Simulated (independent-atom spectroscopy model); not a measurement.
Simulated for a thin foil from relativistic binary-encounter-Bethe cross sections with tabulated yields, Coster-Kronig feeding and branching; no absorption or detector response. Only a fixed set of main lines is modelled (Kα, Kβ; from Sc Lℓ, Lη, Lα, Lβ1-4,6,15, Lγ1-3; from Gd Mα and Mβ, which are rough), and Siegbahn partners within 80 eV are merged at their weighted mean. Lines under 0.5 % are left out. Conditions: 80 keV beam, spectrum up to 10 keV.

Q: Every element of the compound shows at least one peak. Which elements are present, and in what ratio?

```csv
energy (keV),relative intensity
0.525,100.0
1.041,26.9
1.709,64.2
1.766,20.1
3.313,35.0
3.590,4.0
4.121,1.2
4.649,31.1
5.042,13.7
5.062,2.1
5.143,3.2
5.384,5.1
5.792,2.3
6.069,1.2
7.173,1.3
8.140,29.1
9.213,2.2
9.343,11.9
9.488,2.8
9.651,5.1
```

In this model the signal per atom, relative to the largest, is 0.312 for the peak at 0.525, 0.420 for the peak at 1.041, 1.00 for the peak at 1.709, 0.545 for the peak at 3.313, 0.485 for the peak at 4.649.

A: KNaLaTaO₅. Assignments: 0.525 O Kα1,2, 1.041 Na Kα1,2, 1.709 Ta Mα1,2, 1.766 Ta Mβ, 3.313 K Kα1,2, 3.590 K Kβ1,3, 4.121 La Lℓ, 4.649 La Lα1,2, 5.042 La Lβ1, 5.062 La Lβ4, 5.143 La Lβ3, 5.384 La Lβ2,15, 5.792 La Lγ1, 6.069 La Lγ2,3, 7.173 Ta Lℓ, 8.140 Ta Lα1,2, 9.213 Ta Lβ4, 9.343 Ta Lβ1, 9.488 Ta Lβ3, 9.651 Ta Lβ2,15. Intensity over signal per atom gives O 100.0/0.312 ≈ 320, Na 26.9/0.420 ≈ 64, Ta 64.2/1.00 ≈ 64, K 35.0/0.545 ≈ 64, La 31.1/0.485 ≈ 64, in the ratio 5 : 1 : 1 : 1 : 1.
